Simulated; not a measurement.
LiAg (CsCl type, Pm-3m), a = b = c = 3.1773 Å, α = β = γ = 90.00°.

Relaxed with PBE.

Question: Which orbitals make up the states near the Fermi level in DFT-PBE with PAW potentials?

Answer: Within 0.5 eV of the Fermi level: Li 2s 35 %, Ag 5s 25 %, outside the projected shells 34 %. Projections are on Löwdin-orthogonalised atomic valence shells; empty p or d shells of many metals are not among them.

Question: Tabulate the density of states.

Answer: States/eV per cell of 2 atoms, in 0.25 eV bins, energy from the Fermi level.

| E (eV) | total | Ag 4d | Ag 5s | Li 2s |
|---|---|---|---|---|
| -6.20 | 0.00 | 0.00 | 0.00 | 0.00 |
| -5.95 | 0.08 | 0.00 | 0.04 | 0.04 |
| -5.70 | 0.22 | 0.02 | 0.09 | 0.09 |
| -5.45 | 0.71 | 0.31 | 0.24 | 0.14 |
| -5.20 | 5.89 | 5.26 | 0.40 | 0.20 |
| -4.95 | 8.02 | 7.39 | 0.35 | 0.23 |
| -4.70 | 6.18 | 5.73 | 0.21 | 0.18 |
| -4.45 | 7.46 | 7.29 | 0.07 | 0.06 |
| -4.20 | 6.33 | 6.19 | 0.08 | 0.04 |
| -3.95 | 4.64 | 4.43 | 0.12 | 0.08 |
| -3.70 | 1.66 | 1.44 | 0.11 | 0.08 |
| -3.45 | 0.88 | 0.64 | 0.12 | 0.10 |
| -3.20 | 0.36 | 0.10 | 0.14 | 0.11 |
| -2.95 | 0.37 | 0.09 | 0.15 | 0.11 |
| -2.70 | 0.39 | 0.09 | 0.17 | 0.12 |
| -2.45 | 0.41 | 0.08 | 0.19 | 0.12 |
| -2.20 | 0.44 | 0.08 | 0.21 | 0.12 |
| -1.95 | 0.48 | 0.09 | 0.25 | 0.12 |
| -1.70 | 0.53 | 0.10 | 0.30 | 0.10 |
| -1.45 | 0.47 | 0.07 | 0.28 | 0.08 |
| -1.20 | 0.43 | 0.05 | 0.24 | 0.09 |
| -0.95 | 0.43 | 0.04 | 0.21 | 0.12 |
| -0.70 | 0.45 | 0.03 | 0.19 | 0.15 |
| -0.45 | 0.47 | 0.03 | 0.17 | 0.17 |
| -0.20 | 0.52 | 0.03 | 0.16 | 0.20 |
| 0.05 | 0.61 | 0.03 | 0.15 | 0.22 |
| 0.30 | 0.69 | 0.03 | 0.13 | 0.22 |
| 0.55 | 0.66 | 0.02 | 0.12 | 0.20 |
| 0.80 | 0.64 | 0.02 | 0.11 | 0.18 |
| 1.05 | 0.61 | 0.02 | 0.10 | 0.16 |
| 1.30 | 0.58 | 0.02 | 0.09 | 0.14 |
| 1.55 | 0.56 | 0.02 | 0.08 | 0.12 |
| 1.80 | 0.52 | 0.01 | 0.07 | 0.10 |
| 2.05 | 0.49 | 0.01 | 0.06 | 0.08 |
| 2.30 | 0.45 | 0.01 | 0.05 | 0.07 |
| 2.55 | 0.45 | 0.01 | 0.07 | 0.05 |
| 2.80 | 0.44 | 0.01 | 0.09 | 0.04 |
| 3.05 | 0.42 | 0.01 | 0.08 | 0.04 |
| 3.30 | 0.40 | 0.01 | 0.09 | 0.03 |
| 3.55 | 0.37 | 0.01 | 0.09 | 0.03 |
| 3.80 | 0.35 | 0.01 | 0.09 | 0.03 |
| 4.05 | 0.38 | 0.01 | 0.09 | 0.04 |
| 4.30 | 0.52 | 0.01 | 0.10 | 0.06 |
| 4.55 | 0.60 | 0.01 | 0.10 | 0.09 |
| 4.80 | 0.62 | 0.01 | 0.10 | 0.11 |

The workflow started from a Materials Project entry (that database holds measured and hypothetical structures alike); the Crystallography Open Database files this formula in space group No. 221, but the cells were not matched. Its standing as an ambient phase is unchecked. The PBE relaxation kept the symmetry of its start; whether a distortion lowers the energy is not shown. The run is not spin-polarised. Scalar-relativistic: spin–orbit coupling is off unless named, which matters more the heavier the elements.

Potentials: the later of the program's two PAW sets.
